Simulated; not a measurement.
Phonons of a relaxed structure of Rh by density-functional perturbation theory (low response-accuracy setting, no LO–TO term) at Γ and zone-boundary points with q components 0 or ½ of the primitive reciprocal vectors. Computed with r2SCAN (plane waves to 500 eV, PAW, scalar-relativistic). Γ-centred k-mesh 22×22×22, Fermi–Dirac smearing 0.05 eV. The values are rounded to 5 cm⁻¹; in metals and narrow-gap cells they move by 10 % and more with mesh and smearing.

```yaml
crystal:
  lattice:
    - [0.00000, 1.90006, 1.90006]
    - [1.90006, 0.00000, 1.90006]
    - [1.90006, 1.90006, 0.00000]
  atoms:
    - { symbol: Rh, position: [0.00000, 0.00000, 0.00000] }
```

Space group Fm-3m (No. 225), fcc (Cu type).

```json
[
 {"q": "Γ", "wavenumbers (cm⁻¹; i marks imaginary)": "0 (×3)"},
 {"q": "L (½, 0, 0)", "wavenumbers (cm⁻¹; i marks imaginary)": "135 (×2), 240"},
 {"q": "X (½, ½, 0)", "wavenumbers (cm⁻¹; i marks imaginary)": "185 (×2), 230"}
]
```

No instability shows at these points (nothing beyond 15i cm⁻¹, the threshold used here). Other wavevectors were not sampled, so this does not prove stability.

No spin polarisation in the result.
